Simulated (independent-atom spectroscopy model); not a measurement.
Calculated thin-foil intensities (RBEB ionisation, xraylib yields and rates) for an ideal detector. Only a fixed set of main lines is modelled (Kα, Kβ; from Sc Lℓ, Lη, Lα, Lβ1-4,6,15, Lγ1-3; from Gd Mα and Mβ, which are rough), and Siegbahn partners within 80 eV are merged at their weighted mean. Lines under 0.5 % are left out. Conditions: 80 keV beam, spectrum up to 10 keV.

Question: Every element of the compound shows at least one peak. Which elements are present, and in what ratio?

```
energy (keV)  relative intensity
       0.525                69.7
       1.922                 6.6
       1.996                 2.8
       2.996               100.0
       3.147                58.2
```

In this model the signal per atom, relative to the largest, is 0.314 for the peak at 0.525, 0.595 for the peak at 1.922, 1.00 for the peak at 2.996.

Answer: YTh₉O₂₀. Assignments: 0.525 O Kα1,2, 1.922 Y Lα1,2, 1.996 Y Lβ1, 2.996 Th Mα1,2, 3.147 Th Mβ. Intensity over signal per atom gives O 69.7/0.314 ≈ 220, Y 6.6/0.595 ≈ 11, Th 100.0/1.00 ≈ 100, in the ratio 20 : 1 : 9.
